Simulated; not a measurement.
Relaxed-ion elastic tensor of TaW3 (Cu3Au type, Pm-3m) in GPa (Voigt order), plane-wave PAW PBEsol; density 18.41 g/cm³, 16.51 Å³ per atom.

```tsv
	1	2	3	4	5	6
1	0.4	408	408	0.0	0.0	0.0
2	408	0.4	408	0.0	0.0	0.0
3	408	408	0.4	0.0	0.0	0.0
4	0.0	0.0	0.0	-149	0.0	0.0
5	0.0	0.0	0.0	0.0	-149	0.0
6	0.0	0.0	0.0	0.0	0.0	-149
```

### Question
Is the crystal mechanically stable?

### Answer
No: the smallest eigenvalue of C is -408 GPa.

A made-up cell: these elements were put on the sites of a structure type; neither database checked (COD, Materials Project) lists it. Its standing as an ambient phase is unchecked. The cell was relaxed with PBEsol under the symmetry of its start. At this level the phase is mechanically unstable. No spin polarisation was allowed. As this level gives no gap, shear constants depend on the k-mesh and smearing (Fermi–Dirac, 0.1 eV here). Spin–orbit coupling is left out wherever it is not named.

Potentials: the earlier of the program's two PAW sets. The files were generated under PBE; for other functionals the program regenerates the frozen cores, and for LDA and PBEsol the local potential too.
